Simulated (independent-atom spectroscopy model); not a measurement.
Simulated: specular X-ray reflectivity by Parratt recursion with Névot-Croce roughness and Henke factors; no beam divergence or background; θ is the grazing angle of incidence, not 2θ. Photon energy 10000 eV (λ = 1.2398 Å).

**Question.** A film of B₄C lies on GaAs (density 5.32 g/cm³, roughness 0.47 nm). What thickness, density and surface roughness give this curve?

(θ (°), log₁₀ R): (0.100, 0.00), (0.150, -0.01), (0.200, -0.02), (0.250, -0.55), (0.300, -2.00), (0.350, -3.38), (0.400, -2.96), (0.450, -2.71), (0.500, -2.67), (0.550, -2.73), (0.600, -2.86), (0.650, -3.04), (0.700, -3.28), (0.750, -3.59), (0.800, -4.00), (0.850, -4.58), (0.900, -5.46), (0.950, -5.16), (1.000, -4.74), (1.050, -4.55), (1.100, -4.50), (1.150, -4.53), (1.200, -4.62), (1.250, -4.77), (1.300, -4.97), (1.350, -5.24), (1.400, -5.57), (1.450, -5.92), (1.500, -6.12), (1.550, -6.08), (1.600, -5.98), (1.650, -5.92), (1.700, -5.92), (1.750, -5.97), (1.800, -6.08), (1.850, -6.22), (1.900, -6.39), (1.950, -6.58), (2.000, -6.78), (2.050, -6.95), (2.100, -7.05), (2.150, -7.11), (2.200, -7.15), (2.250, -7.20), (2.300, -7.27), (2.350, -7.36), (2.400, -7.47), (2.450, -7.60), (2.500, -7.74), (2.550, -7.88)

**Answer.** The curve was made with thickness 5.98 nm, density 2.47 g/cm³ and roughness 0.71 nm. In a fit the fringe spacing fixes the thickness, the fringe contrast the density (the film is lighter than the substrate, whose critical angle can dominate), and the decay at high angle the roughness. Three successive clear minima on this grid, from 0.35° to 1.5°, give λ/(2Δsin θ) ≈ 6.2 nm without a refraction correction.
